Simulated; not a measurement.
Relaxed-ion elastic tensor of MgF2 (rutile, P4_2/mnm) in GPa (Voigt order), plane-wave PAW PBEsol; density 3.14 g/cm³, 10.99 Å³ per atom.

```csv
,1,2,3,4,5,6
1,133,88.0,62.2,0.0,0.0,0.0
2,88.0,133,62.2,0.0,0.0,0.0
3,62.2,62.2,195,0.0,0.0,0.0
4,0.0,0.0,0.0,51.6,0.0,0.0
5,0.0,0.0,0.0,0.0,51.6,0.0
6,0.0,0.0,0.0,0.0,0.0,93.8
```

### Question
Is the crystal mechanically stable?

### Answer
Yes: the smallest eigenvalue of C is 44.5 GPa.

### Question
Work out the Voigt, Reuss and Hill averages.

### Answer
K_V = 98.3, K_R = 97.5, K_H = 97.9; G_V = 55.9, G_R = 45.0, G_H = 50.4 GPa.

### Question
Give Young's modulus, Poisson's ratio, Pugh's ratio and the universal anisotropy index.

### Answer
E = 9KG/(3K + G) = 129 GPa; ν = 0.28; K/G = 1.94 (ductile by the Pugh limit of 1.75); A_U = 5G_V/G_R + K_V/K_R − 6 = 1.22.

### Question
Estimate the sound speeds and the Debye temperature.

### Answer
v_l = √((K + 4G/3)/ρ) = 7250 m/s, v_t = √(G/ρ) = 4010 m/s, mean 4470 m/s; Θ = (h/k)(3n/4πV)^(1/3) v_m = 598 K.

### Question
How much does each axis shrink under pressure?

### Answer
Linear compressibilities β_i = Σ_j S_ij (j = 1 to 3): x 3.8, y 3.8, z 2.7 per TPa.

The PBEsol relaxation kept the symmetry of its start; phonons on a q-mesh show no instability.

Potentials: the earlier of the program's two PAW sets. The files were generated under PBE; for other functionals the program regenerates the frozen cores, and for LDA and PBEsol the local potential too.
